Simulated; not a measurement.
The relaxed structure here is a generated cell of Ge: the first start was made by placing the elements on the sites of a structure type, and the end was not matched to a known phase here, so it may be hypothetical. Known forms of Ge include space group No. 227.

A relaxed structure of Ge. Space group Pm-3m (No. 221), simple cubic type. Method: r2SCAN (plane waves to 500 eV, PAW, scalar-relativistic).

Space group Pm-3m (No. 221); a = 2.6813 Å, b = 2.6813 Å, c = 2.6813 Å, α = 90.00°, β = 90.00°, γ = 90.00°

| atom | site | symmetry | x | y | z |
|---|---|---|---|---|---|
| Ge | 1a | m-3m | 0.0000 | 0.0000 | 0.0000 |

For Ge, the volume per atom is 19.28 Å³ and the band gap comes out as zero (metallic). The density of states at the Fermi level comes out as about 0.49 states/eV/atom (0.05 eV Fermi–Dirac broadening, 17×17×17 k-mesh) and the shortest distances is Ge–Ge 2.68 Å. The k-mesh is 17×17×17.

No spin polarisation in the result.

The run could not lose the symmetry of its start, so the end can be a saddle point.
